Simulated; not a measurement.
## LiGeN: from a migration barrier to a jump rate

These are results of DFT PBE, scalar-relativistic, plane waves, PAW, not measurements. The runs took a 420 eV cutoff, a Γ-centred 6×6×4 mesh and Gaussian smearing (0.05 eV). No spin polarisation.

In a supercell of 24 sites an atom of Ge jumps into a neighbouring Ge vacancy, a = 3.02 Å from site to site in the perfect crystal, with a cell charge of -2 (uniform background, no finite-size correction). The half-way point, relaxed in its symmetry, lies 0.890 eV above the relaxed vacancy. Take it as the barrier; the order of the saddle wasn't checked, and the cell is small.

With an assumed attempt frequency of 10¹³ s⁻¹, how often does the jump happen, and how fast does the vacancy diffuse?

Transition-state theory gives Γ = ν exp(−E/k_BT), and one such jump direction contributes Γa²/6 to the vacancy's diffusion coefficient averaged over directions:

```csv
T (K),E/k_BT,Γ (1/s),Γa²/6 (cm²/s)
300,34.4,1.1 × 10^-2,1.7 × 10^-18
600,17.2,3.3 × 10^5,5.1 × 10^-11
1000,10.3,3.3 × 10^8,4.9 × 10^-8
1500,6.9,1.0 × 10^10,1.5 × 10^-6
```

The rate reaches one jump a second at T = E/(k_B ln 10¹³) = 345 K. The number of equivalent jumps multiplies D if they link up through the crystal; a hop between two sites alone gives no long-range diffusion, which then waits on a higher barrier. In either case the atoms' own diffusion carries the vacancy concentration and a correlation factor besides. Rows above the melting point are formal, and so are rows where E/k_BT falls under about 3, since the theory needs rare jumps.

How much does an error of 0.1 eV in the barrier matter?

It multiplies the rate by exp(0.1 eV/k_BT): 48 at 300 K and 3.2 at 1000 K, more than the usual doubt about ν at low temperature.

Cost: 2 runs of about 58 core-minutes in all, on Intel Xeon Platinum 8259CL (Skylake/Cascade Lake) (shared hosts).